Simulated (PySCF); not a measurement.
A molecule has these computed properties:

| Item | Value |
|---|---|
| mean static polarisability (CAM-B3LYP/def2-TZVPD, PySCF; gas phase, geometry r2SCAN-D4/def2-SVP) | 90.0 bohr³ |
| highest occupied level (PBE/def2-TZVPD, PySCF; gas phase, geometry r2SCAN-D4/def2-SVP) | -12.13 eV |
| highest occupied level (CAM-B3LYP/def2-TZVPD, PySCF; gas phase, geometry r2SCAN-D4/def2-SVP) | -14.45 eV |
| mean static polarisability (PBE/def2-TZVPD, PySCF; gas phase, geometry r2SCAN-D4/def2-SVP) | 93.8 bohr³ |
| orbital gap (PBE/def2-TZVPD, PySCF; gas phase, geometry r2SCAN-D4/def2-SVP) | 3.18 eV |
| orbital gap (CAM-B3LYP/def2-TZVPD, PySCF; gas phase, geometry r2SCAN-D4/def2-SVP) | 7.22 eV |

**Question.** To which candidate do these values belong?
A) GaI2+ (SMILES [I][Ga+][I])
B) CHI2+ (SMILES I[CH+]I)
C) H3ISi (SMILES [SiH3]I)
D) C2H4I (SMILES C[CH]I, multiplicity 2)

**Answer.** A, GaI2+ (SMILES [I][Ga+][I]). The others differ: C2H4I (SMILES C[CH]I, multiplicity 2) has mean static polarisability 61.8 bohr³ (CAM-B3LYP/def2-TZVPD, PySCF; gas phase, geometry PBE0-D3(BJ)/def2-SVP) and mean static polarisability 65.5 bohr³ (PBE/def2-TZVPD, PySCF; gas phase, geometry PBE0-D3(BJ)/def2-SVP); H3ISi (SMILES [SiH3]I) has highest occupied level -6.60 eV (PBE/def2-TZVPD, PySCF; gas phase, geometry B3LYP-D3(BJ)/def2-TZVP) and orbital gap 4.81 eV (PBE/def2-TZVPD, PySCF; gas phase, geometry B3LYP-D3(BJ)/def2-TZVP); CHI2+ (SMILES I[CH+]I) has orbital gap 1.94 eV (PBE/def2-TZVPD, PySCF; gas phase, geometry PBE-D3(BJ)/def2-SVP) and mean static polarisability 78.4 bohr³ (PBE/def2-TZVPD, PySCF; gas phase, geometry PBE-D3(BJ)/def2-SVP).
